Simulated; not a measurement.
Input:

Input:
```yaml
crystal:
  lattice:
    - [4.2591935103, 0.0, 0.0]
    - [0.0, 6.9793652357, 0.0]
    - [-3.0602113244, 0.0, 10.2808389095]
  atoms:
    - { symbol: La, position: [0.9119818733, 0.6858815074, 0.1396260771] }
    - { symbol: La, position: [0.0880181267, 0.3141184926, 0.8603739229] }
    - { symbol: La, position: [0.0880181267, 0.1858815074, 0.3603739229] }
    - { symbol: La, position: [0.9119818733, 0.8141184926, 0.6396260771] }
    - { symbol: As, position: [0.4662153931, 0.3499877882, 0.1695237058] }
    - { symbol: As, position: [0.5337846069, 0.6500122118, 0.8304762942] }
    - { symbol: As, position: [0.5337846069, 0.8499877882, 0.3304762942] }
    - { symbol: As, position: [0.4662153931, 0.1500122118, 0.6695237058] }
    - { symbol: As, position: [0.2856124218, 0.622894406, 0.45108769] }
    - { symbol: As, position: [0.7143875782, 0.377105594, 0.54891231] }
    - { symbol: As, position: [0.7143875782, 0.122894406, 0.04891231] }
    - { symbol: As, position: [0.2856124218, 0.877105594, 0.95108769] }
kpoints:
  mp_grid: { grid: [7, 4, 3] }
  band_path:
    path:
      - [[0.0, 0.0, 0.0], [0.0, 0.5, 0.0], [0.0, 0.5, 0.5], [0.0, 0.0, 0.5], [0.0, 0.0, 0.0], [-0.5, 0.0, 0.5], [-0.5, 0.5, 0.5], [0.0, 0.5, 0.0], [-0.5, 0.5, 0.0], [-0.5, 0.0, 0.0], [0.0, 0.0, 0.0]]  # Γ-Z-D-B-Γ-A-E-Z-C_2-Y_2-Γ
      - [VBM, CBM]
    npoints: 11
hamiltonian:
  xc: r2scan
  pseudopotentials: { kind: paw }
scf:
  n_extra_bands: 24
  convergence: { dr2_threshold: 0.0000000001 }
  occupations: { method: fixed }
checkpoint: { write: static.run }
output:
  forces: true
  stress: true
  eigenvalues: true
  cutoff_correction: 700 eV
  dos:
    e_range: [-15.0, 12.0]
    de: 0.05
    nscf_kmesh: { grid: [10, 6, 4] }
    projected: { site_lists: { cell: [As, La] } }
```

Output (shortened):

```
La: projections on atomic orbitals take those of the free atom [Kr 4d10] 4f0 5s2 5p6 5d1 6s2, of charge +0.00 (hamiltonian.pseudopotentials.projection_atoms) …
Pseudopotential: La, paw, valence charge 11
Pseudopotential: As, paw, valence charge 15
Functional definition: r2SCAN
Crystal: 12 atoms, lattice volume = 305.613 Å³
Basis set: ecut = 500 eV, 7763 PW (Γ), exchange–correlation on 128×216×320 points (64 copies of the dense FFT grid, shifted against one another)
Bands: 106, of which v1, the nominal top of the filled ones, is band 82 counted from 1 (81 counted from 0)
Symmetry: 4 space group operations
Space group: P21/c (ITA 14), of the structure as read, at distance tolerance 6.7e-5 Å
k-points: 33 of 84
SCF iter   1: F=—  HF=-63990.038633 eV  |F-HF|=—  |Δ(HF+E_count)|=         —  Δρ=9.08e-3  dr2=5.01e-1  dr2_τ=3.26e-2  ethr=1.77e-3  ⟨swp⟩=4.3  Hψ=10095  notcnv=0  defer=709
preconditioner: auto → Resta (q_TF=auto, 2.459 Å⁻¹)
SCF iter   2: F=—  HF=-63990.200893 eV  |F-HF|=—  |Δ(HF+E_count)|=   1.62e-1  Δρ=4.08e-3  dr2=6.77e-2  dr2_τ=3.45e-3  ethr=3.06e-4  ⟨swp⟩=4.0  Hψ=6924  notcnv=0  defer=724
SCF iter   3: F=—  HF=-63990.198849 eV  |F-HF|=—  |Δ(HF+E_count)|=   2.04e-3  Δρ=1.49e-3  dr2=4.27e-3  dr2_τ=2.08e-4  ethr=4.13e-5  ⟨swp⟩=3.1  Hψ=4296  notcnv=0  defer=726
SCF iter   4: F=—  HF=-63990.201399 eV  |F-HF|=—  |Δ(HF+E_count)|=   2.55e-3  Δρ=6.20e-4  dr2=6.70e-4  dr2_τ=2.05e-5  ethr=2.60e-6  ⟨swp⟩=3.1  Hψ=5499  notcnv=0  defer=726
SCF iter   5: F=—  HF=-63990.202071 eV  |F-HF|=—  |Δ(HF+E_count)|=   6.72e-4  Δρ=9.16e-5  dr2=2.57e-5  dr2_τ=5.01e-7  ethr=4.09e-7  ⟨swp⟩=2.0  Hψ=4334  notcnv=0  defer=726
SCF iter   6: F=—  HF=-63990.202091 eV  |F-HF|=—  |Δ(HF+E_count)|=   1.98e-5  Δρ=1.83e-5  dr2=1.12e-6  dr2_τ=3.29e-8  ethr=1.57e-8  ⟨swp⟩=2.0  Hψ=4152  notcnv=0  defer=709
SCF iter   7: F=—  HF=-63990.202183 eV  |F-HF|=—  |Δ(HF+E_count)|=   9.20e-5  Δρ=5.14e-6  dr2=1.10e-7  dr2_τ=1.75e-9  ethr=6.82e-10  ⟨swp⟩=2.0  Hψ=6204  notcnv=0  defer=699
SCF iter   8: F=—  HF=-63990.202183 eV  |F-HF|=—  |Δ(HF+E_count)|=  6.48e-10  Δρ=2.13e-6  dr2=1.86e-8  dr2_τ=3.90e-10  ethr=6.69e-11  ⟨swp⟩=2.0  Hψ=5588  notcnv=0  defer=699
SCF iter  10: F=-63990.202183 eV  HF=-63990.202183 eV  |F-HF|=1.46e-11  |Δ(HF+E_count)|=  8.66e-10  Δρ=1.27e-7  dr2=6.77e-11  dr2_τ=1.32e-12  ethr=1.00e-12  ⟨swp⟩=12.6  Hψ=22231  notcnv=0
SCF 1 converged in 10 iterations: F = -63990.202183 eV  dr2 = 6.77e-11
NSCF: frozen V_eff on 80 k-points
NSCF: frozen V_eff on 80 k-points
NSCF: frozen V_eff on 80 k-points
NSCF: frozen V_eff on 80 k-points
NSCF: frozen V_eff on 15 k-points
NSCF: frozen V_eff on 21 k-points
NSCF: frozen V_eff on 16 k-points
NSCF: frozen V_eff on 15 k-points
NSCF: frozen V_eff on 14 k-points
NSCF: frozen V_eff on 123 k-points
NSCF: frozen V_eff on 88 k-points
SCF converged after 10 iterations
Free energy (F): -63990.202183 eV
Harris-Foulkes:  -63990.202183 eV  (|F-HF|=1.46e-11)
Internal energy: -63990.202183 eV  (E = F + TS)
E sigma→0 (E₀):  -63990.202183 eV
Estimated correction to a cutoff of 700 eV: -0.012793 eV
Fermi energy:    10.806149 eV
--- Per-component energies (eV) ---
  E_band       = -2009.374361
  E_kinetic    = 1593.753449
  E_local      = -15971.684254  (includes V_loc(G=0)·N_el)
  E_nonlocal   = -4983.676571
  E_hartree    = 8549.093761
  E_xc         = -1127.023959
  E_vxc        = -1320.924681  (∫ρ·V_xc dr)
  E_paw        = -36532.848641  (= ΣΔE_a)
  E_vpaw       = 1508.154574  (= ΣTr[D̂ρ^β])
  E_aug_tail   = -0.000047  (compensation charges beyond the density's cutoff)
  E_vtau       = 66.815532  (kinetic-family band-sum trace: ∫τ·v_τ [+ j·A + Jᵃ·Aᵃ] dr)
  E_ewald      = -15506.430708
  E_core_change = -11.385212  (= ΣΔE_core)
  E_smearing   =  0.000000  (= −TS)
  E_closure    = 0.000000  (closes the sum)
  Σ components = -63990.202183   (vs F -63990.202183, Δ=0.00e0)
  [band-id]    e_kinetic+e_local+e_nonlocal+2·e_hartree+e_vxc+e_vpaw+e_augmentation_tail+e_vtau = -2009.374476   (vs E_band -2009.374361, Δ=-1.15e-4)
--- Forces (eV/Å), atoms counted from 1 ---
  atom   1  La    -0.00008039     0.00019390    -0.00009060
  atom   2  La     0.00008039    -0.00019390     0.00009060
  atom   3  La     0.00008039     0.00019390     0.00009060
  atom   4  La    -0.00008039    -0.00019390    -0.00009060
  atom   5  As     0.00017668    -0.00020214    -0.00029180
  atom   6  As    -0.00017668     0.00020214     0.00029180
  atom   7  As    -0.00017668    -0.00020214     0.00029180
  atom   8  As     0.00017668     0.00020214    -0.00029180
  atom   9  As     0.00027362     0.00032712     0.00028247
  atom  10  As    -0.00027362    -0.00032712    -0.00028247
  atom  11  As    -0.00027362     0.00032712    -0.00028247
  atom  12  As     0.00027362    -0.00032712     0.00028247
  max |Σ_I F_I| component: 2.17e-19 eV/Å
--- Stress (GPa, compression-positive) ---
       -0.000090       0.000000       0.000114
        0.000000       0.000570       0.000000
        0.000114       0.000000      -0.000961
  P = ⅓ Tr σ = -0.0002 GPa (-0.002 kbar)
--- Band table (eV; the first three rows and the last of 33) ---
  k-point 0: bands = ["-25.3466", "-25.3466", "-25.3182", "-25.3181", "-25.2823", "-25.2823", "-25.2635", "-25.2634", "-25.2014", "-25.2012", "-25.1830", "-25.1827", "-25.1532", "-25.1532", "-25.1405", "-25.1404", "-25.1362", "-25.1361", "-25.1091", …
  k-point 1: bands = ["-25.3466", "-25.3466", "-25.3181", "-25.3181", "-25.2823", "-25.2823", "-25.2635", "-25.2634", "-25.2013", "-25.2012", "-25.1829", "-25.1828", "-25.1532", "-25.1532", "-25.1405", "-25.1404", "-25.1362", "-25.1362", "-25.1091", …
  k-point 2: bands = ["-25.3466", "-25.3466", "-25.3181", "-25.3181", "-25.2823", "-25.2823", "-25.2635", "-25.2634", "-25.2013", "-25.2012", "-25.1829", "-25.1828", "-25.1532", "-25.1532", "-25.1405", "-25.1404", "-25.1362", "-25.1362", "-25.1091", …
  k-point 32: bands = ["-25.3436", "-25.3436", "-25.3165", "-25.3165", "-25.2830", "-25.2830", "-25.2672", "-25.2672", "-25.2011", "-25.2011", "-25.1837", "-25.1837", "-25.1528", "-25.1528", "-25.1409", "-25.1409", "-25.1348", "-25.1348", "-25.1097", …
```

Cost: roughly 17 core-minutes on shared cores.

Space group P2_1/c. The first step of the workflow began from a Materials Project structure, measured or hypothetical; the Crystallography Open Database copy checked does not list it. COD files the formula under space group No. 9, so this cell is another polymorph or a model. Whether it is the stable phase at ambient conditions was not checked. The r²SCAN relaxation kept the symmetry of its start; whether a distortion lowers the energy is not shown. Spin–orbit coupling is left out wherever it is not named.

Potentials: the later of the program's two PAW sets.

The program is a plane-wave DFT code.
